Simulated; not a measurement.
SrTiO₃ (cubic perovskite, Pm-3m), a = 3.891 Å, b = 3.891 Å, c = 3.891 Å, α = 90.00°, β = 90.00°, γ = 90.00°.

This is the PBEsol-relaxed structure.

Q: All from PBEsol in a plane-wave PAW code, unless another level is named. Give the electronic dielectric constant ε∞ (DFPT).

A: 6.31.

Q: And the Born charges (a third of the trace)?

A: Sr +2.56, Ti +7.31, O -3.29 e.

The cell was relaxed with PBEsol under the symmetry of its start. At this level the phase is dynamically unstable (imaginary phonons). The run is not spin-polarised. Scalar-relativistic: spin–orbit coupling is off unless named, which matters more the heavier the elements.

Potentials: the earlier of the program's two PAW sets. The files were generated under PBE; for other functionals the program regenerates the frozen cores, and for LDA and PBEsol the local potential too.
